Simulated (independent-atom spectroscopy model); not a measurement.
**X-ray reflectivity of Al / VO₂ / Hf / MgO**

Simulated: specular X-ray reflectivity by Parratt recursion with Névot-Croce roughness and Henke factors; no beam divergence or background; θ is the grazing angle of incidence, not 2θ. Photon energy 17479.3 eV; layers from the top.

```
layer  density (g/cm³)  thickness (nm)  roughness of its top (nm)
   Al             2.58            15.9                       0.63
  VO₂              4.2            46.5                       0.56
   Hf            13.16            12.6                       0.99
  MgO             3.58       substrate                       0.54
```

```
θ (°)  log₁₀ R
 0.06     0.00
 0.07     0.00
 0.08     0.00
 0.09    -0.01
  0.1    -0.01
 0.11    -0.01
 0.12    -0.04
 0.13    -0.16
 0.14    -0.98
 0.15    -0.19
 0.16    -0.31
 0.17    -0.20
 0.18    -0.38
 0.19    -0.24
  0.2    -0.40
 0.21    -0.39
 0.22    -0.53
 0.23    -0.64
 0.24    -1.00
 0.25    -1.28
 0.26    -1.57
 0.27    -2.41
 0.28    -3.42
 0.29    -1.72
  0.3    -1.58
 0.31    -1.88
 0.32    -1.65
 0.33    -1.80
 0.34    -1.94
 0.35    -2.11
 0.36    -2.67
 0.37    -2.48
 0.38    -3.25
 0.39    -3.05
  0.4    -3.41
 0.41    -3.00
 0.42    -2.50
 0.43    -2.87
 0.44    -2.67
 0.45    -2.59
```

The reflectivity stays below one half from 0.2° on. Away from its ends the grid shows 9 minima deeper than 0.02 in log₁₀ R, and log₁₀ R is -2.6 at 0.45°. Above the critical angle this step would barely resolve the fastest fringes.
